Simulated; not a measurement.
This cell of NiSi (space group P2_13) is off equilibrium:

```
NiSi
1.0
    4.39232     0.00000     0.00000
    0.00000     4.39232     0.00000
    0.00000     0.00000     4.39232
Si Ni
4 4
Direct
  0.65324   0.15324   0.34676
  0.84676   0.84676   0.84676
  0.15324   0.34676   0.65324
  0.34676   0.65324   0.15324
  0.35015   0.85015   0.64985
  0.14985   0.14985   0.14985
  0.85015   0.64985   0.35015
  0.64985   0.35015   0.85015
```

All values below come from PBEsol (plane waves to 420 eV, PAW, scalar-relativistic). k mesh 11×11×11 (Γ-centred), Fermi-Dirac smearing 0.05 eV. Energies are smeared free energies. Compression counts positive. NiSi is run without spin polarisation. NiSi was relaxed with its symmetry unable to fall. This structure of NiSi comes from the Materials Project and wasn't matched to a measured cell, so whether it has been observed is unchecked; the measured ambient cells at hand have space group No. 62.

Problem. Give the stress tensor in GPa and the pressure.

Solution. 
```
   11.6      0.0      0.0
    0.0     11.6      0.0
    0.0      0.0     11.6
```
The pressure, a third of the trace, is 11.6 GPa.

Problem. It is the relaxed cell scaled evenly to V/V₀ = 0.950, atoms relaxed where free. What is its energy relative to the relaxed cell?

Solution. 19 meV/atom.

(Under strain, the slope of the energy per volume gives the stress and its curvature an elastic modulus.)
